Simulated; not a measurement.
## Two inputs for K₂CdSe₂O₆

Cell: a measured structure from the Crystallography Open Database (COD).

Space group R-3m:H (No. 166); a = 5.6975, c = 18.9486 Å, γ = 120.00°.

```
site  Wyckoff  site symmetry       x       y       z
   K       6c             3m  0.0000  0.0000  0.8039
  Cd       3a            -3m  0.0000  0.0000  0.0000
  Se       6c             3m  0.0000  0.0000  0.6240
   O      18h             .m  0.1552  0.8448  0.5867
```

One atom of each set is listed; the run and its k-mesh use a cell of 11 atoms with edges of 7.12, 7.12, 7.12 Å.

Reference run. Level of theory: DFT, PBE, plane waves and PAW, scalar-relativistic, 420 eV cutoff, Γ-centred 5×5×5 k-points, Fermi–Dirac smearing 0.02 eV.

Question: The input is changed as follows: `hamiltonian.xc`: pbe → revpbe; `kpoints.mp_grid.grid`: [5, 5, 5] → [2, 2, 2]; `scf.convergence.dr2_threshold`: not typed → 1e-09. What happens to V_zz (10²¹ V/m²) and η?

Answer: 

| site | V_zz reference | η reference | V_zz changed | η changed |
| --- | --- | --- | --- | --- |
| K | -0.26 | 0.00 | -0.27 | 0.00 |
| Cd | -2.30 | 0.00 | -1.97 | 0.00 |
| Se | -32.1 | 0.00 | -32.0 | 0.00 |
| O | 12.30 | 0.17 | 12.40 | 0.17 |

The largest change of V_zz is on Cd, from -2.30 to -1.97. In per cent, |V_zz| changes by -14 on Cd, 0 on Se, +1 on O (all sites that start above 0.5). SCF iterations: 6 and 9. In the changed run the k-mesh is coarser than the standard one, so its values aren't converged ones.

On the reference run: The calculated pressure of 5 GPa (PBE) comes partly from the unrelaxed atoms: it is 2.5 GPa once they are relaxed in the same cell. The largest force is 1.4 eV/Å, so the atoms aren't at the calculated equilibrium and relaxing them would move these values. Without spin–orbit coupling (the program notes it for Cd) the gradients can shift by some per cent, and by up to a factor of two, as the program warns.

Time and hardware: 3 timed runs behind this (inputs of 11 atoms) took 6.9 to 43 s of wall time each, on one thread of Arm Neoverse V2. Launch command: `dft run input.yaml --threads 1 --pin off --max-ram 3072MiB --backend cpu --events-out ev --progress --plain --runs-dir out`. The hosts were shared with other jobs. The program was a development build.
